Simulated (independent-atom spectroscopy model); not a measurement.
**X-ray reflectivity of C / ZnO / HfN / ZnSe / Si**

Simulated: specular X-ray reflectivity by Parratt recursion with Névot-Croce roughness and Henke factors; no beam divergence or background; θ is the grazing angle of incidence, not 2θ. Photon energy 8047.8 eV; layers from the top.

```tsv
layer	density (g/cm³)	thickness (nm)	roughness of its top (nm)
C	2.02	14	0.48
ZnO	5.03	25.5	0.26
HfN	12.19	15.9	0.29
ZnSe	4.58	3.19	0.69
Si	2.33	substrate	0.47
```

| θ (°) | log₁₀ R |
| --- | --- |
| 0.07 | 0.00 |
| 0.09 | 0.00 |
| 0.11 | 0.00 |
| 0.13 | 0.00 |
| 0.15 | 0.00 |
| 0.17 | 0.00 |
| 0.19 | 0.00 |
| 0.21 | -0.01 |
| 0.23 | -0.01 |
| 0.25 | -0.02 |
| 0.27 | -0.05 |
| 0.29 | -0.09 |
| 0.31 | -0.12 |
| 0.33 | -0.30 |
| 0.35 | -0.40 |
| 0.37 | -0.16 |
| 0.39 | -0.22 |
| 0.41 | -0.46 |
| 0.43 | -0.44 |
| 0.45 | -0.43 |
| 0.47 | -0.70 |
| 0.49 | -1.32 |
| 0.51 | -2.10 |
| 0.53 | -2.00 |
| 0.55 | -1.80 |
| 0.57 | -1.71 |
| 0.59 | -1.44 |
| 0.61 | -1.34 |
| 0.63 | -1.55 |
| 0.65 | -2.19 |
| 0.67 | -3.88 |
| 0.69 | -2.74 |
| 0.71 | -2.63 |
| 0.73 | -2.42 |
| 0.75 | -2.22 |
| 0.77 | -2.23 |
| 0.79 | -2.35 |
| 0.81 | -2.39 |
| 0.83 | -2.45 |
| 0.85 | -2.66 |
| 0.87 | -2.77 |
| 0.89 | -2.60 |
| 0.91 | -2.57 |
| 0.93 | -2.77 |
| 0.95 | -3.00 |
| 0.97 | -3.06 |
| 0.99 | -3.36 |
| 1.01 | -4.15 |
| 1.03 | -3.10 |
| 1.05 | -2.70 |
| 1.07 | -2.65 |
| 1.09 | -2.79 |
| 1.11 | -2.99 |
| 1.13 | -3.18 |
| 1.15 | -3.56 |
| 1.17 | -4.39 |
| 1.19 | -4.32 |
| 1.21 | -4.26 |
| 1.23 | -3.89 |
| 1.25 | -3.27 |

The reflectivity stays below one half from 0.41° on. Away from its ends the grid shows 7 minima deeper than 0.02 in log₁₀ R, and log₁₀ R is -3.3 at 1.25°. Above the critical angle this step would barely resolve the fastest fringes.
